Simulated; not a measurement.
SnTe:
```yaml
crystal:
  lattice:
    - [2.24504, 1.29617, 3.77392]
    - [-2.24504, 1.29617, 3.77392]
    - [0.00000, -2.59235, 3.77392]
  atoms:
    - { symbol: Sn, position: [0.23861, 0.23861, 0.23861] }
    - { symbol: Te, position: [0.76139, 0.76139, 0.76139] }
```

This is the r²SCAN-relaxed structure. Cartesian axes are those of the cell as given.

### Question
All from r²SCAN (plane waves, PAW), unless another level is named. Estimate the formation energy from the elements (no fitted shifts).

### Answer
-0.27 eV/atom.

### Question
What about the hole effective mass?

### Answer
0.051, 0.066, 0.25 mₑ (principal values).

### Question
And the valence-band maximum?

### Answer
at L.

### Question
And the weight of the conduction-edge state by species (Voronoi cells)?

### Answer
Sn 64 %, Te 36 %.

### Question
What about the Z2 indices of the occupied bands with spin–orbit coupling?

### Answer
0;(000).

### Question
Predict the conduction-band minimum.

### Answer
off the standard path, at k = (-0.008, -0.008, -0.500).

Space group R3m. The cell is a constructed one: a structure type filled with these elements; neither database checked (COD, Materials Project) lists it. It is not the phase usual at ambient conditions (space group No. 225). Symmetry was held in the r²SCAN relaxation; of distortions, only those at the zone centre were tested. The references are the lowest solids computed at this level, not always the standard phases. Scalar-relativistic: spin–orbit coupling is off unless named, which matters more the heavier the elements.

Potentials: the later of the program's two PAW sets.

Edges and masses are those of Kohn–Sham bands, whose gap is no quasiparticle gap.
